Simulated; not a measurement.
A run. Input:

Input:
```yaml
crystal:
  lattice:
    - [4.0255, 0.0, 0.0]
    - [0.0, 4.0255, 0.0]
    - [0.0, 0.0, 4.4471]
  atoms:
    - { symbol: Sc, position: [0.5, 0.5, 0.58251] }
    - { symbol: Ge, position: [0.0, 0.0, 0.12359] }
    - { symbol: O, position: [0.0, 0.5, 0.49416] }
    - { symbol: O, position: [0.5, 0.0, 0.49416] }
    - { symbol: O, position: [0.5, 0.5, 0.99578] }
kpoints:
  mp_grid: { grid: [6, 6, 6] }
hamiltonian:
  xc: r2scan
  pseudopotentials: { paw: { folder: ./paw }, kind: paw }
scf:
  occupations: { method: gaussian, width: 0.05 }
relax:
  f_tol: 0.02
  max_steps: 150
  cell: {}
output: { eigenvalues: true }
```

Output (shortened):

```
Pseudopotential: Sc, paw, valence charge 11
Pseudopotential: Ge, paw, valence charge 14
Pseudopotential: O, paw, valence charge 6
Functional definition: r2SCAN
Crystal: 5 atoms, lattice volume = 72.064 Å³
Basis set: ecut = 500 eV, 1841 PW (Γ), exchange–correlation on 120×120×144 points (64 copies of the dense FFT grid, shifted against one another)
Bands: 27, of which v1, the nominal top of the filled ones, is band 22 counted from 1 (21 counted from 0)
Symmetry: 8 space group operations
Space group: P4mm (ITA 99), of the structure as read, at distance tolerance 4.2e-5 Å
k-points: 40 of 216 (time reversal used)
SCF 1 converged in 12 iterations: F = -8149.338551 eV  dr2 = 1.19e-8
relax step   1: F+E_penalty+E_count = -8149.33855094 eV  Δ(F+E_penalty+E_count) = +0.000e0 eV  max|allowed force component| = 3.118e0 eV/Å  Δτ_max = 0.0000 Å  P = -4.325 GPa  Ω = 72.064 Å³  (12 SCF iters, dr2 threshold 1.00e-7 eV, accepted)
Crystal: 5 atoms, lattice volume = 69.016 Å³
Basis set: ecut = 500 eV, 1727 PW (Γ), exchange–correlation on 120×120×144 points (64 copies of the dense FFT grid, shifted against one another)
SCF 2 converged in 10 iterations: F = -8150.362105 eV  dr2 = 1.01e-7
relax step   2: F+E_penalty+E_count = -8150.36210454 eV  Δ(F+E_penalty+E_count) = -1.024e0 eV  max|allowed force component| = 2.521e0 eV/Å  Δτ_max = 0.1955 Å  P = -4.889 GPa  Ω = 69.016 Å³  energy of the carried Pulay correction = +1.412e-3 eV  (10 SCF iters, …
Crystal: 5 atoms, lattice volume = 66.496 Å³
Basis set: ecut = 500 eV, 1679 PW (Γ), exchange–correlation on 120×120×144 points (64 copies of the dense FFT grid, shifted against one another)
SCF 3 converged in 10 iterations: F = -8151.011716 eV  dr2 = 1.92e-7
relax step   3: F+E_penalty+E_count = -8151.01171635 eV  Δ(F+E_penalty+E_count) = -6.496e-1 eV  max|allowed force component| = 9.074e-1 eV/Å  Δτ_max = 0.1968 Å  P = -1.488 GPa  Ω = 66.496 Å³  energy of the carried Pulay correction = +2.627e-3 eV  (10 SCF …
Crystal: 5 atoms, lattice volume = 66.083 Å³
Basis set: ecut = 500 eV, 1671 PW (Γ), exchange–correlation on 120×120×144 points (64 copies of the dense FFT grid, shifted against one another)
SCF 4 converged in 9 iterations: F = -8151.120726 eV  dr2 = 2.37e-8
relax step   4: F+E_penalty+E_count = -8151.12072634 eV  Δ(F+E_penalty+E_count) = -1.090e-1 eV  max|allowed force component| = 7.541e-1 eV/Å  Δτ_max = 0.0273 Å  P = -0.968 GPa  Ω = 66.083 Å³  energy of the carried Pulay correction = +2.830e-3 eV  (9 SCF …
Crystal: 5 atoms, lattice volume = 64.825 Å³
Basis set: ecut = 500 eV, 1649 PW (Γ), exchange–correlation on 120×120×144 points (64 copies of the dense FFT grid, shifted against one another)
SCF 5 converged in 7 iterations: F = -8151.312898 eV  dr2 = 1.90e-7
relax step   5: F+E_penalty+E_count = -8151.31289767 eV  Δ(F+E_penalty+E_count) = -1.922e-1 eV  max|allowed force component| = 1.721e0 eV/Å  Δτ_max = 0.0770 Å  P = +0.943 GPa  Ω = 64.825 Å³  energy of the carried Pulay correction = +3.457e-3 eV  (7 SCF iters, …
Crystal: 5 atoms, lattice volume = 64.105 Å³
Basis set: ecut = 500 eV, 1609 PW (Γ), exchange–correlation on 120×120×144 points (64 copies of the dense FFT grid, shifted against one another)
SCF 6 converged in 7 iterations: F = -8151.473161 eV  dr2 = 9.21e-8
relax step   6: F+E_penalty+E_count = -8151.47316088 eV  Δ(F+E_penalty+E_count) = -1.603e-1 eV  max|allowed force component| = 1.451e0 eV/Å  Δτ_max = 0.0936 Å  P = +0.243 GPa  Ω = 64.105 Å³  energy of the carried Pulay correction = +3.822e-3 eV  (7 SCF iters, …
Crystal: 5 atoms, lattice volume = 63.762 Å³
Basis set: ecut = 500 eV, 1643 PW (Γ), exchange–correlation on 120×120×144 points (64 copies of the dense FFT grid, shifted against one another)
the search or the solves at the SCF's close seem to have found levels that the self-consistency loop had missed (the run counts 2) …
SCF 7 converged in 7 iterations: F = -8151.567833 eV  dr2 = 3.63e-7
relax step   7: F+E_penalty+E_count = -8151.56783330 eV  Δ(F+E_penalty+E_count) = -9.467e-2 eV  max|allowed force component| = 9.580e-1 eV/Å  Δτ_max = 0.0742 Å  P = +2.104 GPa  Ω = 63.762 Å³  energy of the carried Pulay correction = +3.997e-3 eV  (7 SCF …
Crystal: 5 atoms, lattice volume = 65.265 Å³
Basis set: ecut = 500 eV, 1683 PW (Γ), exchange–correlation on 120×120×144 points (64 copies of the dense FFT grid, shifted against one another)
the search or the solves at the SCF's close seem to have found levels that the self-consistency loop had missed (the run counts 1) …
the last iteration of the SCF fills more bands at one k-point than at another …
SCF 8 converged in 7 iterations: F = -8151.593364 eV  dr2 = 5.74e-8
relax step   8: F+E_penalty+E_count = -8151.59336393 eV  Δ(F+E_penalty+E_count) = -2.553e-2 eV  max|allowed force component| = 2.492e-1 eV/Å  Δτ_max = 0.0247 Å  P = -1.045 GPa  Ω = 65.265 Å³  energy of the carried Pulay correction = +3.237e-3 eV  (7 SCF …
Crystal: 5 atoms, lattice volume = 64.786 Å³
Basis set: ecut = 500 eV, 1651 PW (Γ), exchange–correlation on 120×120×144 points (64 copies of the dense FFT grid, shifted against one another)
SCF 9 converged in 7 iterations: F = -8151.598453 eV  dr2 = 4.01e-8
relax step   9: F+E_penalty+E_count = -8151.59845310 eV  Δ(F+E_penalty+E_count) = -5.089e-3 eV  max|allowed force component| = 1.846e-1 eV/Å  Δτ_max = 0.0082 Å  P = +0.558 GPa  Ω = 64.786 Å³  energy of the carried Pulay correction = +3.477e-3 eV  (7 SCF …
Crystal: 5 atoms, lattice volume = 65.386 Å³
the search or the solves at the SCF's close seem to have found levels that the self-consistency loop had missed (the run counts 1) …
the last iteration of the SCF fills more bands at one k-point than at another …
SCF 10 converged in 7 iterations: F = -8151.599066 eV  dr2 = 5.92e-8
relax step  10: F+E_penalty+E_count = -8151.59906563 eV  Δ(F+E_penalty+E_count) = -6.125e-4 eV  max|allowed force component| = 1.185e-1 eV/Å  Δτ_max = 0.0112 Å  P = -0.250 GPa  Ω = 65.386 Å³  energy of the carried Pulay correction = +3.176e-3 eV  (7 SCF …
Crystal: 5 atoms, lattice volume = 65.095 Å³
SCF 11 converged in 5 iterations: F = -8151.600015 eV  dr2 = 3.06e-7
relax step  11: F+E_penalty+E_count = -8151.60001509 eV  Δ(F+E_penalty+E_count) = -9.495e-4 eV  max|allowed force component| = 3.536e-3 eV/Å  Δτ_max = 0.0064 Å  P = -0.004 GPa  Ω = 65.095 Å³  energy of the carried Pulay correction = +3.322e-3 eV  (5 SCF …
Crystal: 5 atoms, lattice volume = 65.095 Å³
Basis set: ecut = 500 eV, 1651 PW (Γ), exchange–correlation on 108×108×160 points (64 copies of the dense FFT grid, shifted against one another)
SCF 12 converged in 8 iterations: F = -8151.596731 eV  dr2 = 2.43e-11
relax step  12: F+E_penalty+E_count = -8151.59673146 eV  Δ(F+E_penalty+E_count) = +3.284e-3 eV  max|allowed force component| = 2.946e-3 eV/Å  Δτ_max = 0.0000 Å  P = +0.026 GPa  Ω = 65.095 Å³  stress off target by 1.07e-1 GPa  SCF on the basis re-selected at …
Crystal: 5 atoms, lattice volume = 65.113 Å³
SCF 13 converged in 5 iterations: F = -8151.596741 eV  dr2 = 4.23e-9
relax step  13: F+E_penalty+E_count = -8151.59674114 eV  Δ(F+E_penalty+E_count) = -9.677e-6 eV  max|allowed force component| = 1.150e-3 eV/Å  Δτ_max = 0.0006 Å  P = +0.002 GPa  Ω = 65.113 Å³  energy of the carried Pulay correction = -8.044e-6 eV  (5 SCF …
Crystal: 5 atoms, lattice volume = 65.113 Å³
SCF 14 converged in 5 iterations: F = -8151.596742 eV  dr2 = 1.76e-11
relax step  14: F+E_penalty+E_count = -8151.59674181 eV  Δ(F+E_penalty+E_count) = -6.720e-7 eV  max|allowed force component| = 1.106e-3 eV/Å  Δτ_max = 0.0000 Å  P = +0.002 GPa  Ω = 65.113 Å³  stress off target by 2.81e-3 GPa  SCF on the basis re-selected at …
SCF converged after 5 iterations
Stability not checked: this state was not tested for a lower state beside it, because too few of the mixer's solves of this state at the end of the SCF gave a …
Free energy (F): -8151.596742 eV
Harris-Foulkes:  -8151.596742 eV  (|F-HF|=3.59e-10)
Internal energy: -8151.596244 eV  (E = F + TS)
E sigma→0 (E₀):  -8151.596493 eV
Entropy (-TS):   -0.000498 eV (-0.100 meV/atom)
Fermi energy:    7.589873 eV
--- Per-component energies (eV) ---
  E_band       = -370.110062
  E_kinetic    = 810.075724
  E_local      = -4278.674541  (includes V_loc(G=0)·N_el)
  E_nonlocal   = 513.110346
  E_hartree    = 1830.023131
  E_xc         = -361.149004
  E_vxc        = -491.132818  (∫ρ·V_xc dr)
  E_paw        = -3518.419286  (= ΣΔE_a)
  E_vpaw       = -614.772294  (= ΣTr[D̂ρ^β])
  E_aug_tail   = 0.000837  (compensation charges beyond the density's cutoff)
  E_vtau       = 31.236393  (kinetic-family band-sum trace: ∫τ·v_τ [+ j·A + Jᵃ·Aᵃ] dr)
  E_ewald      = -3145.143375
  E_core_change = -1.420075  (= ΣΔE_core)
  E_smearing   = -0.000498  (= −TS)
  E_closure    = 0.000000  (closes the sum)
  Σ components = -8151.596742   (vs F -8151.596742, Δ=0.00e0)
--- Forces (eV/Å), atoms counted from 1 ---
  atom   1  Sc     0.00000000     0.00000000     0.00110221
  atom   2  Ge     0.00000000     0.00000000     0.00007759
  atom   3  O      0.00000000     0.00000000    -0.00043013
  atom   4  O      0.00000000     0.00000000    -0.00043013
  atom   5  O      0.00000000     0.00000000    -0.00033761
  max |Σ_I F_I| component: 1.81e-5 eV/Å
--- Stress (GPa, compression-positive) ---
        0.001244       0.000000       0.000000
        0.000000       0.001244       0.000000
        0.000000       0.000000       0.002814
  P = ⅓ Tr σ = 0.0018 GPa (0.018 kbar)
--- Band table (eV; the first three rows and the last of 40) ---
  k-point 0: bands = ["-42.0290", "-19.9354", "-19.8040", "-19.8040", "-17.7933", "-17.7315", "-17.7314", "-17.7314", "-17.6728", "-12.8738", "-10.8919", "-9.1930", "0.7461", "1.6322", "1.6322", "4.0793", "5.1565", "5.1565", "5.2521", "6.1871", "6.2378", …
  k-point 1: bands = ["-42.0290", "-19.9409", "-19.8040", "-19.8040", "-17.7933", "-17.7314", "-17.7313", "-17.7313", "-17.6728", "-12.8458", "-10.8917", "-9.2114", "0.6705", "1.6156", "1.6156", "4.0660", "5.1421", "5.1421", "5.4790", "6.0841", "6.3024", …
  k-point 2: bands = ["-42.0290", "-19.9519", "-19.8039", "-19.8039", "-17.7932", "-17.7312", "-17.7312", "-17.7312", "-17.6728", "-12.7887", "-10.8911", "-9.2493", "0.5338", "1.5828", "1.5828", "4.0397", "5.1182", "5.1182", "5.7774", "6.0842", "6.4274", …
  k-point 39: bands = ["-42.0084", "-20.1042", "-20.1042", "-19.8238", "-17.7594", "-17.7594", "-17.7154", "-17.6997", "-17.6830", "-11.3282", "-11.3282", "-9.0672", "-2.4944", "2.2152", "3.1561", "3.1561", "5.0612", "5.3673", "5.8440", "5.9995", "5.9995", …
--- Relaxed structure (12 steps of the walk, 12 accepted, 2 SCFs on fresh bases) ---
  F+E_penalty+E_count = -8151.59674181 eV   max|allowed force component| = 1.106e-3 eV/Å   (the final SCF, on the basis selected at the relaxed cell)
  cell:  # Å, volume = 65.1134 Å³
    - [3.61371408085901, 0.0, 0.0]
    - [0.0, 3.61371408085901, 0.0]
    - [0.0, 0.0, 4.986120036435987]
  atoms:
    - { symbol: Sc, position: [0.49999999999999994, 0.49999999999999994, 0.6157180701781648] }
    - { symbol: Ge, position: [0.0, -8.236092143148846e-84, 0.2280789154138896] }
    - { symbol: O, position: [0.0, 0.49999999999999994, 0.42347318970113745] }
    - { symbol: O, position: [0.49999999999999994, -4.276423536147513e-50, 0.42347318970113745] }
    - { symbol: O, position: [0.49999999999999994, 0.49999999999999994, 0.9994566350056706] }
```

Cost: roughly 8 core-minutes on shared cores.

The start of the workflow was typed in or built on a structure type; neither database checked (COD, Materials Project) lists it. Its standing as an ambient phase is unchecked. The r²SCAN relaxation kept the symmetry of its start; its stability against distortions is not shown here. No spin polarisation was allowed. Scalar-relativistic: spin–orbit coupling is off unless named, which matters more the heavier the elements.

Potentials: the earlier of the program's two PAW sets. The files were generated under PBE; for other functionals the program regenerates the frozen cores, and for LDA and PBEsol the local potential too.

The program is a plane-wave DFT code.
